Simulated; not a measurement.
An input:

Input:
```yaml
crystal:
  lattice:
    - [-1.65, 1.65, 1.65]
    - [1.65, -1.65, 1.65]
    - [1.65, 1.65, -1.65]
  atoms:
    - { symbol: Nb, position: [0.0, 0.0, 0.0] }
kpoints:
  mp_grid: { grid: [14, 14, 14] }
hamiltonian:
  xc: r2scan
  dispersion: d4
  pseudopotentials: { paw: { folder: ./paw }, kind: paw }
scf:
  occupations: { method: gaussian, width: 0.1 }
relax:
  f_tol: 0.02
  max_steps: 150
  cell: {}
output: { eigenvalues: true }
```

Task: How many symmetry operations and irreducible k-points will the run report?

Result: 48 operations, 104 of 2744 k-points.

Task: With a cutoff of 500 eV, how many plane waves at Γ?

Result: 459.

It took around 12 core-seconds (rough) on shared server cores.

Space group Im-3m (bcc (W type)). Symmetry was held in the r²SCAN+D4 relaxation. No spin polarisation was allowed. The pairwise dispersion correction was not fitted to metals.

Potentials: the earlier of the program's two PAW sets. The files were generated under PBE; for other functionals the program regenerates the frozen cores, and for LDA and PBEsol the local potential too.

The program is a plane-wave DFT code.
